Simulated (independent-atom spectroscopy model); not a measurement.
Simulated ion backscattering from a thin film (Rutherford cross sections with L'Ecuyer screening, mean atomic weights, no energy loss or resonances); ideal resolution, and atoms about as light as the ion give no peak. Conditions: 1.5 MeV ⁴He ions, scattering angle 170°.

Q: Which composition gives this spectrum?

```csv
energy (keV),relative intensity
911,10.3
1351,40.6
1368,100.0
```

In this model the signal per atom, relative to the largest, is 0.0516 for the peak at 911, 0.812 for the peak at 1351, 1.00 for the peak at 1368.

A. Yb₂Eu₂S₅
B. Yb₃EuS₂
C. Yb₂EuS₈
D. Yb₂EuS₄

A: D. Assignments: 911 S, 1351 Eu, 1368 Yb. Intensity over signal per atom gives S 10.3/0.0516 ≈ 200, Eu 40.6/0.812 ≈ 50, Yb 100.0/1.00 ≈ 100, in the ratio 4 : 1 : 2.
